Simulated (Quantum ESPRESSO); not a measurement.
# Electric field gradients in Ba₂H₂IBr (changed cell)

```
Ba2BrH2I
1.0
    4.62362     0.00000     0.00000
    0.00000     4.62362     0.00000
    0.00000     0.00000     7.98927
Ba H Br I
2 2 1 1
Cartesian
  2.31181   0.00000   6.47815
  0.00000   2.31181   1.31343
  2.31181   2.31181  -0.03271
  0.00000   0.00000  -0.03271
  0.00000   2.31181   5.44829
  2.31181   0.00000   2.80409
```
The cell was made here from a computed Materials Project entry: one of 2 I replaced by Br, cell and atoms relaxed (PBE without dispersion, pw.x of a modified build of Quantum ESPRESSO, symmetry kept). The parent is BaHI in P4/nmm; whether this form has been observed was not checked. The swapped cell is a model, not a known phase. Stability against distortions was not tested.

Principal values are ordered |Vxx| ≤ |Vyy| ≤ |Vzz|, η = (Vxx − Vyy)/Vzz, and C_Q = eQVzz/h is given by its size. Cores are frozen. Against all-electron runs on small test molecules, this scheme's |Vzz| missed by −5 % on Br. Ba, I had no test against all-electron runs. Spin–orbit coupling is left out, a limit on Ba, I.

Quadrupole moments taken as inputs (sizes, barn, from the tables of PySCF and pymatgen): ¹³⁷Ba 0.245, ²H 0.00286, ⁷⁹Br 0.313, ¹²⁷I 0.696.

Q: What do the calculations give at each independent site (field gradients by the PAW reconstruction of the field gradient on a scalar-relativistic PBE ground state (Quantum ESPRESSO, JTH datasets), 30 Ha, k-mesh 5×5×3 through Γ)?

A: 
```csv
site,site symmetry,Vzz (10²¹ V/m²),η_Q,∣C_Q∣ (MHz)
Ba1 (atom 1),4mm,3.50,0.00,20.7 (¹³⁷Ba)
Ba2 (atom 2),4mm,5.72,0.00,33.9 (¹³⁷Ba)
"H (atoms 3, 4)",2mm,under 0.2,–,under 0.013 (²H)
Br (atom 5),4mm,-2.65,0.00,20.0 (⁷⁹Br)
I (atom 6),4mm,1.74,0.00,29.4 (¹²⁷I)
```
